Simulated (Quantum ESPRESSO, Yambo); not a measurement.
## CdCl$_{2}$ monolayer: DFT and GW levels

```
CELL_PARAMETERS angstrom
      3.81564     0.00000     0.00000
     -1.90782     3.30445     0.00000
      0.00000     0.00000    15.90000
ATOMIC_POSITIONS crystal
  Cl 0.66667 0.33333 0.08990
  Cl 0.33333 0.66667 0.91010
  Cd 0.00000 0.00000 0.00000
```

The layer was cut from Materials Project entry mp-22881 and relaxed with PBEsol in a cell 15.9 Å high, with the Coulomb interaction truncated along z.

Starting point: norm-conserving PBEsol (Quantum ESPRESSO, 102 Ry, with spin-orbit coupling). G0W0 in Yambo: 6×6×1 Γ-centred k mesh, bands 9 to 164 and a 5 Ry block in the screening, 164 bands in G with the Bruneval-Gonze terminator, plasmon pole fitted at 27.2 eV, slab-truncated Coulomb interaction, stochastic integration of W near q = 0.

```json
{
 "PBEsol gap along the band path": "3.98 eV",
 "PBEsol gap between the mesh's edge points (Γ → Γ)": "3.98 eV",
 "G0W0 gap between the same points": "7.04 eV"
}
```

```csv
k point,band,E PBEsol (eV),E QP (eV),shift (eV),Z
Γ,VB−2,-0.04,-1.63,-1.59,0.81
Γ,VB−1,0.00,-1.58,-1.58,0.81
Γ,VB,0.00,-1.58,-1.58,0.81
Γ,CB,3.98,5.47,1.49,0.85
Γ,CB+1,3.98,5.47,1.49,0.85
M,VB,-0.09,-1.68,-1.59,0.81
M,CB,4.82,6.70,1.88,0.85
K,VB,-0.32,-2.01,-1.69,0.81
K,CB,5.41,7.43,2.01,0.84
```

Energies count from the PBEsol valence-band maximum.

Nearest settings tried, and what they do to the gap: 112 bands in G: +20 meV; 112 bands in W, 112 bands in G: +120 meV; 3×3×1 mesh: -54 meV. Not varied: block, cell height. So the settings aren't converged at that level.

This is a model layer cut from the bulk structure; whether it is stable on its own was not checked.
